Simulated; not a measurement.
Ta₂SiN:
```
CELL_PARAMETERS angstrom
      3.19220     0.00000     0.00000
     -1.59610     2.76452     0.00000
      0.00000     0.00000    12.08006
ATOMIC_POSITIONS crystal
  Si 0.33333 0.66667 0.75000
  Si 0.66667 0.33333 0.25000
  Ta 0.33333 0.66667 0.09488
  Ta 0.66667 0.33333 0.59488
  Ta 0.66667 0.33333 0.90512
  Ta 0.33333 0.66667 0.40512
  N  0.00000 0.00000 0.00000
  N  0.00000 0.00000 0.50000
```

Relaxed with PBEsol. Special points in fractions of this cell's reciprocal vectors: Γ (0.000, 0.000, 0.000); M (0.500, 0.000, 0.000); K (0.333, 0.333, 0.000); A (0.000, 0.000, 0.500); L (0.500, 0.000, 0.500); H (0.333, 0.333, 0.500).

Task: List the band energies nearest the Fermi level at these points for PBEsol in a plane-wave PAW code.

Result: In eV from the Fermi level; about four levels below and three above (degenerate sets whole), none deeper than 8.9 eV; points with the same levels are listed once.

| k | below | above |
|---|---|---|
| Γ | -1.23 -1.23 -0.31 -0.30 -0.30 | 0.39 0.52 0.52 |
| M | -3.35 -3.22 -0.67 -0.05 | 0.24 0.65 0.99 |
| K | -2.23 -0.60 -0.60 -0.53 | 0.30 0.30 1.97 |
| A | -1.34 -1.34 -1.34 -1.34 -0.86 -0.86 | 0.02 0.02 0.02 0.02 |
| L | -3.30 -3.30 -0.40 -0.40 | 0.45 0.45 1.52 1.52 |
| H | -1.47 -1.47 -0.74 -0.74 | 0.45 0.45 2.49 2.49 |

Space group P6_3/mmc. The start of the workflow was typed in or built on a structure type; neither database checked (COD, Materials Project) lists it. Its standing as an ambient phase is unchecked. Symmetry was held in the PBEsol relaxation; whether a distortion lowers the energy is not shown. No spin polarisation was allowed. Scalar-relativistic: spin–orbit coupling is off unless named, which matters more the heavier the elements.

Potentials: the earlier of the program's two PAW sets. The files were generated under PBE; for other functionals the program regenerates the frozen cores, and for LDA and PBEsol the local potential too.
